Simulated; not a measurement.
The computed numbers are results of r²SCAN, scalar-relativistic (no spin polarisation) in a plane-wave PAW code at 600 eV, 8×8×8 k-mesh, Gaussian smearing of 0.05 eV. The datasets are the program's generated set soft_2.

The calculation on XGe, where X is one element, gave:

* Space group: Pm-3m (No. 221)
* Conventional cell: a = 4.166 Å, b = 4.166 Å, c = 4.166 Å, α = 90.00°, β = 90.00°, γ = 90.00°
* Volume: 36.14 Å³/atom
* Band gap: zero (metallic)
* Density of states at the Fermi level: 0.78 states/(eV·atom)
* Bader charges: X 1.21; Ge -1.21 e
* Formation energy from the elements (0 K, uncorrected): -0.23 eV/atom
* Bulk modulus (Birch–Murnaghan): 30 GPa
* Pressure derivative B0′: 4.2

Sites: X on 1a, Ge on 1b.

**Question.** Which element is X?
A. Fr
B. Ra
C. Th
D. Ac

**Answer.** B. X is Ra, so the compound is RaGe.

The structure was built from a prototype; whether the compound forms in it isn't claimed.

Scalar-relativistic only: spin–orbit splittings of the heavy atoms' levels are missing.

Run times: 6 of the runs behind this (r2SCAN single point; inputs of 2 atoms) needed 9.2 to 33 s of wall time each (median 11 s), on 2 threads (processor not recorded). The program was a development build.
